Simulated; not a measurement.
Input file for the program:

Input:
```yaml
crystal:
  lattice:
    - [0.0, 4.8913850112, 4.8913850112]
    - [4.8913850112, 0.0, 4.8913850112]
    - [4.8913850112, 4.8913850112, 0.0]
  atoms:
    - { symbol: Co, position: [0.8742033276, 0.8742033276, 0.3773900172] }
    - { symbol: Co, position: [0.1257966724, 0.1257966724, 0.6226099828] }
    - { symbol: Co, position: [0.1257966724, 0.6226099828, 0.1257966724] }
    - { symbol: Co, position: [0.8742033276, 0.3773900172, 0.8742033276] }
    - { symbol: Co, position: [0.8742033276, 0.8742033276, 0.8742033276] }
    - { symbol: Co, position: [0.1257966724, 0.1257966724, 0.1257966724] }
    - { symbol: Co, position: [0.6226099828, 0.1257966724, 0.1257966724] }
    - { symbol: Co, position: [0.3773900172, 0.8742033276, 0.8742033276] }
    - { symbol: Ru, position: [0.5, 0.5, 0.5] }
    - { symbol: S, position: [0.75, 0.75, 0.75] }
    - { symbol: S, position: [0.25, 0.25, 0.25] }
    - { symbol: S, position: [0.7406709053, 0.7406709053, 0.2593290947] }
    - { symbol: S, position: [0.2593290947, 0.2593290947, 0.7406709053] }
    - { symbol: S, position: [0.2593290947, 0.7406709053, 0.7406709053] }
    - { symbol: S, position: [0.7406709053, 0.2593290947, 0.2593290947] }
    - { symbol: S, position: [0.7406709053, 0.2593290947, 0.7406709053] }
    - { symbol: S, position: [0.2593290947, 0.7406709053, 0.2593290947] }
kpoints:
  mp_grid: { grid: [7, 7, 7] }
hamiltonian:
  xc: r2scan
  pseudopotentials: { kind: paw }
scf:
  occupations: { method: gaussian, width: 0.05 }
relax:
  f_tol: 0.01
  max_steps: 60
  cell: { stress_tol: 0.015 }
output: { eigenvalues: true }
```

Output (shortened):

```
Pseudopotential: Co, paw, valence charge 17
Pseudopotential: Ru, paw, valence charge 16
Pseudopotential: S, paw, valence charge 6
Functional definition: r2SCAN
Crystal: 17 atoms, lattice volume = 234.059 Å³
Basis set: ecut = 500 eV, 5961 PW (Γ), exchange–correlation on 216×216×216 points (64 copies of the dense FFT grid, shifted against one another)
Bands: 120, of which v1, the nominal top of the filled ones, is band 100 counted from 1 (99 counted from 0)
Symmetry: 48 space group operations
Space group: Fm-3m (ITA 225), of the structure as read, at distance tolerance 6.2e-5 Å
k-points: 20 of 343
SCF 1 converged in 10 iterations: F = -54197.541314 eV  dr2 = 4.61e-8
relax step   1: F+E_penalty+E_count = -54197.54131432 eV  Δ(F+E_penalty+E_count) = +0.000e0 eV  max|allowed force component| = 8.154e-3 eV/Å  Δτ_max = 0.0000 Å  P = -0.034 GPa  Ω = 234.059 Å³  (10 SCF iters, dr2 threshold 1.00e-7 eV, accepted)
Crystal: 17 atoms, lattice volume = 234.042 Å³
SCF 2 converged in 8 iterations: F = -54197.541334 eV  dr2 = 7.25e-11
relax step   2: F+E_penalty+E_count = -54197.54133351 eV  Δ(F+E_penalty+E_count) = -1.918e-5 eV  max|allowed force component| = 3.063e-3 eV/Å  Δτ_max = 0.0002 Å  P = -0.017 GPa  Ω = 234.042 Å³  energy of the carried Pulay correction = +9.732e-6 eV  (8 SCF …
Crystal: 17 atoms, lattice volume = 234.021 Å³
SCF 3 converged in 8 iterations: F = -54197.541347 eV  dr2 = 3.96e-11
relax step   3: F+E_penalty+E_count = -54197.54134741 eV  Δ(F+E_penalty+E_count) = -1.390e-5 eV  max|allowed force component| = 1.279e-4 eV/Å  Δτ_max = 0.0001 Å  P =  0.000 GPa  Ω = 234.021 Å³  energy of the carried Pulay correction = +2.155e-5 eV  (8 SCF …
Crystal: 17 atoms, lattice volume = 234.021 Å³
SCF 4 converged in 7 iterations: F = -54197.541243 eV  dr2 = 8.06e-12
relax step   4: F+E_penalty+E_count = -54197.54124259 eV  Δ(F+E_penalty+E_count) = +1.048e-4 eV  max|allowed force component| = 1.316e-4 eV/Å  Δτ_max = 0.0000 Å  P =  0.000 GPa  Ω = 234.021 Å³  stress off target by 3.31e-4 GPa  SCF on the basis re-selected at …
SCF converged after 7 iterations
Free energy (F): -54197.541243 eV
Harris-Foulkes:  -54197.541243 eV  (|F-HF|=2.91e-11)
Internal energy: -54197.530222 eV  (E = F + TS)
E sigma→0 (E₀):  -54197.535732 eV
Entropy (-TS):   -0.011020 eV (-0.648 meV/atom)
Fermi energy:    13.012375 eV
--- Per-component energies (eV) ---
  E_band       = -2885.349345
  E_kinetic    = 5047.901411
  E_local      = -34999.384818  (includes V_loc(G=0)·N_el)
  E_nonlocal   = 4252.432895
  E_hartree    = 14946.644695
  E_xc         = -2187.544310
  E_vxc        = -2875.767902  (∫ρ·V_xc dr)
  E_paw        = -20570.271463  (= ΣΔE_a)
  E_vpaw       = -4376.085218  (= ΣTr[D̂ρ^β])
  E_aug_tail   = 0.000400  (compensation charges beyond the density's cutoff)
  E_vtau       = 172.264120  (kinetic-family band-sum trace: ∫τ·v_τ [+ j·A + Jᵃ·Aᵃ] dr)
  E_ewald      = -20683.758293
  E_core_change = -3.550739  (= ΣΔE_core)
  E_smearing   = -0.011020  (= −TS)
  E_closure    = 0.000000  (closes the sum)
  Σ components = -54197.541243   (vs F -54197.541243, Δ=0.00e0)
--- Forces (eV/Å), atoms counted from 1 ---
  atom   1  Co    -0.00007904    -0.00007904     0.00007904
  atom   2  Co     0.00007904     0.00007904    -0.00007904
  atom   3  Co     0.00007904    -0.00007904     0.00007904
  atom   4  Co    -0.00007904     0.00007904    -0.00007904
  atom   5  Co     0.00007904     0.00007904     0.00007904
  atom   6  Co    -0.00007904    -0.00007904    -0.00007904
  atom   7  Co    -0.00007904     0.00007904     0.00007904
  atom   8  Co     0.00007904    -0.00007904    -0.00007904
  atom   9  Ru     0.00000000     0.00000000     0.00000000
  atom  10  S      0.00000000     0.00000000     0.00000000
  atom  11  S      0.00000000     0.00000000     0.00000000
  atom  12  S      0.00000000     0.00000000     0.00013162
  atom  13  S      0.00000000     0.00000000    -0.00013162
  atom  14  S      0.00013162     0.00000000     0.00000000
  atom  15  S     -0.00013162     0.00000000     0.00000000
  atom  16  S      0.00000000     0.00013162     0.00000000
  atom  17  S      0.00000000    -0.00013162     0.00000000
  max |Σ_I F_I| component: 4.77e-17 eV/Å
--- Stress (GPa, compression-positive) ---
       -0.000331       0.000000       0.000000
        0.000000      -0.000331       0.000000
        0.000000       0.000000      -0.000331
  P = ⅓ Tr σ = -0.0003 GPa (-0.003 kbar)
--- Band table (eV; the first three rows and the last of 20) ---
  k-point 0: bands = ["-85.3812", "-85.3699", "-85.3699", "-85.3699", "-85.3589", "-85.3589", "-85.3589", "-85.3482", "-61.6425", "-47.3207", "-47.3207", "-47.3048", "-47.3048", "-47.3048", "-47.2899", "-47.2899", "-47.2899", "-47.2873", "-47.2848", …
  k-point 1: bands = ["-85.3812", "-85.3699", "-85.3699", "-85.3699", "-85.3589", "-85.3589", "-85.3589", "-85.3482", "-61.6425", "-47.3206", "-47.3206", "-47.3050", "-47.3050", "-47.3048", "-47.2901", "-47.2897", "-47.2897", "-47.2866", "-47.2851", …
  k-point 2: bands = ["-85.3811", "-85.3700", "-85.3699", "-85.3699", "-85.3590", "-85.3589", "-85.3589", "-85.3482", "-61.6425", "-47.3205", "-47.3205", "-47.3054", "-47.3054", "-47.3048", "-47.2902", "-47.2893", "-47.2893", "-47.2858", "-47.2852", …
  k-point 19: bands = ["-85.3810", "-85.3700", "-85.3700", "-85.3699", "-85.3590", "-85.3590", "-85.3589", "-85.3481", "-61.6425", "-47.3204", "-47.3199", "-47.3058", "-47.3057", "-47.3054", "-47.2900", "-47.2894", "-47.2882", "-47.2858", "-47.2858", …
--- Relaxed structure (3 steps of the walk, 3 accepted, 1 SCFs on fresh bases) ---
  F+E_penalty+E_count = -54197.54124259 eV   max|allowed force component| = 1.316e-4 eV/Å   (the final SCF, on the basis selected at the relaxed cell)
  cell:  # Å, volume = 234.0209 Å³
    - [0.0, 4.89111851818828, 4.89111851818828]
    - [4.89111851818828, 0.0, 4.89111851818828]
    - [4.89111851818828, 4.89111851818828, 0.0]
  atoms:
    - { symbol: Co, position: [0.8741947128998199, 0.8741947128998199, 0.37741586130054083] }
    - { symbol: Co, position: [0.12580528710018027, 0.12580528710018027, 0.6225841386994594] }
    - { symbol: Co, position: [0.12580528710018027, 0.6225841386994594, 0.1258052871001803] }
    - { symbol: Co, position: [0.8741947128998199, 0.37741586130054083, 0.8741947128998199] }
    - { symbol: Co, position: [0.8741947128998199, 0.8741947128998199, 0.8741947128998199] }
    - { symbol: Co, position: [0.12580528710018027, 0.12580528710018027, 0.12580528710018027] }
    - { symbol: Co, position: [0.6225841386994594, 0.12580528710018027, 0.1258052871001803] }
    - { symbol: Co, position: [0.37741586130054083, 0.8741947128998199, 0.8741947128998199] }
    - { symbol: Ru, position: [0.5, 0.5, 0.5] }
    - { symbol: S, position: [0.75, 0.75, 0.75] }
    - { symbol: S, position: [0.25, 0.25, 0.25] }
    - { symbol: S, position: [0.7406972312244845, 0.7406972312244845, 0.2593027687755155] }
    - { symbol: S, position: [0.2593027687755156, 0.2593027687755156, 0.7406972312244844] }
    - { symbol: S, position: [0.2593027687755155, 0.7406972312244845, 0.7406972312244844] }
    - { symbol: S, position: [0.7406972312244844, 0.2593027687755156, 0.2593027687755156] }
    - { symbol: S, position: [0.7406972312244845, 0.2593027687755155, 0.7406972312244844] }
    - { symbol: S, position: [0.2593027687755156, 0.7406972312244844, 0.2593027687755156] }
```

Cost: around 5 core-minutes (rough) on shared cores.

The workflow started from a Materials Project entry (that database holds measured and hypothetical structures alike); the Crystallography Open Database copy checked does not list it. Whether it is the stable phase at ambient conditions was not checked. The r²SCAN relaxation kept the symmetry of its start; its stability against distortions is not shown here. No spin polarisation was allowed. Spin–orbit coupling is left out wherever it is not named.

Potentials: the later of the program's two PAW sets.

The program is a plane-wave DFT code.
